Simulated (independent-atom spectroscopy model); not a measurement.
# Electron backscattering and penetration of Cs₄CdNi₃F₁₂

Material: Cs₄CdNi₃F₁₂, density 4.987 g/cm³ (from a DFT-relaxed cell). Monte Carlo simulation with 6000 electron tracks, free-atom Dirac elastic cross sections and the Joy-Luo stopping power; no straggling, secondaries or channelling.

Beam tilt 0° from the normal.

```tsv
beam (keV)	backscatter coefficient	mean exit energy / beam energy	depth holding 99 % of tracks (nm)	median deposition depth (nm)	radius holding 90 % of exits (nm)
5	0.32	0.71	210	63	100
10	0.34	0.70	610	180	330
20	0.33	0.70	1800	580	1000
```

Run: 1.1 s of CPU time on 1 thread of Intel(R) Xeon(R) Processor @ 2.60GHz (shared host), peak memory 0.87 GiB.
